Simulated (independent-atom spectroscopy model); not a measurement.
**Angle-resolved photoemission from 0.77 nm WO₃ on MgO**

Calculated: angle-resolved photoelectron peak ratio of a uniform film on a substrate, with effective attenuation lengths from TPP-2M inelastic mean free paths (nominal band gaps) corrected for elastic scattering by the single-scattering albedo, Dirac-Hartree-Slater cross sections, magic-angle geometry in the dipole approximation. Angles are from the surface normal. Film WO₃ (6.65 g/cm³) on MgO (3.58 g/cm³), photon energy 1253.6 eV, peaks W 4d5/2 (film) and Mg 2s (substrate).

Attenuation lengths: 1.55 nm for the film peak in the film, 1.73 nm for the substrate peak in the film and 2.41 nm in the substrate.

The ratio is R = R∞·[1 − exp(−d/(L_f cos θ))]/exp(−d/(L_s cos θ)), with L_f and L_s the first two lengths and R∞ = 3.148 the ratio of the bulk signals, which holds the third.

```tsv
emission angle (°)	film/substrate ratio
0	1.93
10	1.96
20	2.08
30	2.30
40	2.69
45	2.98
50	3.39
55	3.96
```
